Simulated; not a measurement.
In r²SCAN in a plane-wave PAW code, SnSb in the rock salt structure (Fm-3m) relaxes to a = 6.135 Å. Sn has 6 nearest neighbours from 3.07 Å (octahedral); Sb has 6 nearest neighbours from 3.07 Å (octahedral). Against the elements it lies at 0.024 eV/atom, with no fitted shifts.

Electronic character: metallic (no gap). Gap from r²SCAN with spin–orbit coupling: none (metallic).

An equation-of-state fit gives a bulk modulus of 58.0 GPa. The relaxed-ion elastic constants in GPa are C11 = 134, C12 = 19.4, C44 = 20.4. The elastic constants imply a Debye temperature near 230 K. The highest mode at Γ lies at 65 cm⁻¹. Bader charges are Sn +0.38, Sb -0.38 e.

The workflow started from an entry of the Crystallography Open Database (COD), which files this formula under 2 space groups. Whether it is the stable phase at ambient conditions was not checked. The cell was relaxed with r²SCAN under the symmetry of its start; of distortions, only those at the zone centre were tested. As this level gives no gap, shear constants depend on the k-mesh and smearing (Fermi–Dirac, 0.1 eV here). As this level gives no gap, phonon frequencies hold no LO–TO term and depend on the k-mesh and smearing (Fermi–Dirac, 0.1 eV here). The references are the lowest solids computed at this level, not always the standard phases. Spin–orbit coupling is left out wherever it is not named.

Potentials: the later of the program's two PAW sets.
